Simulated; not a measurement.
Ga₂O₃:
```yaml
crystal:
  lattice:
    - [3.03105, 0.00000, 0.00000]
    - [-1.51553, 2.62497, 0.00000]
    - [0.00000, 0.00000, 35.00000]
  atoms:
    - { symbol: O, position: [0.66667, 0.33333, 0.43639] }
    - { symbol: Ga, position: [0.00000, 0.00000, 0.45571] }
    - { symbol: O, position: [0.00000, 0.00000, 0.50646] }
    - { symbol: Ga, position: [0.33333, 0.66667, 0.54348] }
    - { symbol: O, position: [0.66667, 0.33333, 0.56361] }
```
The layer is periodic in x and y and isolated along z.

Relaxed with r²SCAN+D4. Independent particles, no excitons; A = (ω/c) L ε₂ for a thin sheet at normal incidence, 0.1 eV broadening.

Q: Tabulate the absorbance from r²SCAN+D4 in a plane-wave PAW code.

A: 

```tsv
E (eV)	A xx (%)
0.2	0.0
0.4	0.0
0.6	0.0
0.8	0.0
1.0	0.0
1.2	0.0
1.4	0.0
1.6	0.0
1.8	0.0
2.0	0.0
2.2	0.0
2.4	0.1
2.6	0.4
2.8	1.1
3.0	1.2
3.2	1.1
3.4	1.0
3.6	0.9
3.8	0.9
4.0	0.8
4.2	0.8
4.4	0.8
4.6	0.8
4.8	0.8
5.0	0.9
5.2	1.9
5.4	2.5
5.6	3.8
5.8	3.7
6.0	4.1
6.2	4.0
6.4	4.0
6.6	4.1
6.8	4.1
7.0	4.2
7.2	5.9
7.4	8.5
7.6	6.7
7.8	5.8
8.0	6.1
```

Space group P3m1 (polar In2Se3 (zinc-blende-like)-type). The layer was typed in or built on a layer type; whether it exists free-standing was not checked. The r²SCAN+D4 relaxation kept the symmetry of its start; whether a distortion lowers the energy is not shown.

Potentials: the later of the program's two PAW sets.
